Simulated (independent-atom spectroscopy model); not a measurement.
**Data sheet for LuAsO₄ from an independent-atom model**

Density 6.934 g/cm³ (from a cell in the Crystallography Open Database); formula mass 314 g/mol; mass fractions Lu 55.7 %, As 23.9 %, O 20.4 %.

**Neutron scattering length density.** Calculated from tabulated bound coherent scattering lengths (real part) and cross sections, with absorption scaled as 1/v; nuclear scattering only. The compound holds a resonant absorber, so the scattering length and the 1/v rule are uncertain.

Wavelength 6 Å.

| Property | Result |
| --- | --- |
| Scattering length density | 4.92 × 10⁻⁶ Å⁻² |
| Critical q | 0.0157 Å⁻¹ |
| Absorption coefficient | 3.48 cm⁻¹ |
| Incoherent coefficient | 0.0101 cm⁻¹ |
| N × coherent cross section (no crystal structure) | 0.384 cm⁻¹ |
| 1/e length, absorption and incoherent | 2.86 mm |
| X-ray scattering length density at Cu Kα (rₑNΣf₁, Henke) | 48.2 × 10⁻⁶ Å⁻² |

**Ion backscattering.** Simulated ion backscattering from a thin film (Rutherford cross sections with L'Ecuyer screening, mean atomic weights, no energy loss or resonances); ideal resolution, and atoms about as light as the ion give no peak.

Conditions: 2 MeV ⁷Li ions, scattering angle 150°.

| energy (keV) | assignment | relative intensity | kinematic factor | cross section (b/sr) |
| --- | --- | --- | --- | --- |
| 343 | O | 3.6 | 0.1716 | 0.147 |
| 1409 | As | 21.6 | 0.7043 | 3.56 |
| 1722 | Lu | 100.0 | 0.8609 | 16.5 |
